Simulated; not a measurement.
Interlayer sliding in a free bilayer taken from bulk PbI2 (CdI2 type): the upper half of the atoms below is shifted in the plane.

```yaml
crystal:
  lattice:
    - [4.55992, 0.00000, 0.00000]
    - [2.27996, 3.94900, 0.00000]
    - [0.00000, 0.00000, 25.81668]
  atoms:
    - { symbol: I, position: [0.66667, 0.66667, 0.29051] }
    - { symbol: Pb, position: [0.00000, 0.00000, 0.36338] }
    - { symbol: I, position: [0.33333, 0.33333, 0.43626] }
    - { symbol: I, position: [0.66667, 0.66667, 0.56374] }
    - { symbol: Pb, position: [0.00000, 0.00000, 0.63662] }
    - { symbol: I, position: [0.33333, 0.33333, 0.70949] }
```

In-plane vectors a = (4.560, 0.000) Å, b = (2.280, 3.949) Å, area 18.01 Å². The shift is s times the vector a (length 4.560 Å), so s = 1 restores the start. Atoms relax along the normal only. γ = [E(shift) − E(0)] / area.

Calculation: r2SCAN+rVV10 (plane waves to 500 eV, PAW, scalar-relativistic). k mesh 8×8×1 (Γ-centred), Fermi-Dirac smearing 0.05 eV. E is the zero-smearing estimate. PbI2 was relaxed with its symmetry unable to fall. Spin-orbit coupling is left out, though I and Pb are heavy. The zero of γ is zero shift.

```tsv
s	γ (mJ/m²)
0.000	0.0
0.083	withheld
0.167	20.0
0.250	33.6
0.333	43.6
0.417	49.6
0.500	51.5
0.583	49.6
0.667	43.6
0.750	33.6
0.833	20.0
0.917	withheld
```

**Question.** Fit a Fourier form (three harmonics of 1 − cos and sin) to the given rows and predict γ at s = 0.917.

**Answer.** Least squares on the 10 given rows: γ = (25.09)·[1 − cos(2πs)] + (3.95)·[1 − cos(4πs)] + (0.72)·[1 − cos(6πs)], in mJ/m²; root-mean-square residual 0.09 mJ/m². At 0.917 the fit gives 6.1 mJ/m²; the calculation gives 7.2 mJ/m², so the interpolation is off by -1.1 (-15.3 %). 

(The slope of γ gives the shear force per area between the displaced halves; near zero shift its curvature is an elastic stiffness.)
